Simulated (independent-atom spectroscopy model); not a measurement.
## X-ray reflectivity of GaAs / Ni / BaTiO₃ / GaN

Simulated: specular X-ray reflectivity by Parratt recursion with Névot-Croce roughness and Henke factors; no beam divergence or background; θ is the grazing angle of incidence, not 2θ. Photon energy 17479.3 eV; layers from the top.

```csv
layer,density (g/cm³),thickness (nm),roughness of its top (nm)
GaAs,4.99,17.1,0.95
Ni,8.44,36.9,0.58
BaTiO₃,5.28,10.4,0.37
GaN,6.15,substrate,0.15
```

```
θ (°)  log₁₀ R
 0.06    -0.02
 0.07    -0.03
 0.08    -0.04
 0.09    -0.04
  0.1    -0.05
 0.11    -0.06
 0.12    -0.08
 0.13    -0.11
 0.14    -0.16
 0.15    -0.28
 0.16    -0.66
 0.17    -0.62
 0.18    -0.31
 0.19    -0.36
  0.2    -0.85
 0.21    -1.22
 0.22    -2.41
 0.23    -2.13
 0.24    -1.70
 0.25    -1.89
 0.26    -1.95
 0.27    -1.53
 0.28    -1.70
 0.29    -2.53
  0.3    -2.08
 0.31    -2.10
 0.32    -2.78
 0.33    -2.88
 0.34    -3.75
 0.35    -2.68
 0.36    -2.26
 0.37    -2.51
 0.38    -3.17
 0.39    -2.67
  0.4    -2.57
 0.41    -2.93
 0.42    -3.99
 0.43    -4.40
 0.44    -4.00
 0.45    -3.56
 0.46    -3.06
 0.47    -3.06
 0.48    -3.88
 0.49    -3.53
  0.5    -2.96
 0.51    -3.06
 0.52    -3.87
 0.53    -4.29
 0.54    -3.64
 0.55    -3.65
```

The reflectivity stays below one half from 0.16° on. Away from its ends the grid shows 9 minima deeper than 0.02 in log₁₀ R, and log₁₀ R is -3.6 at 0.55°. Above the critical angle this step would barely resolve the fastest fringes.
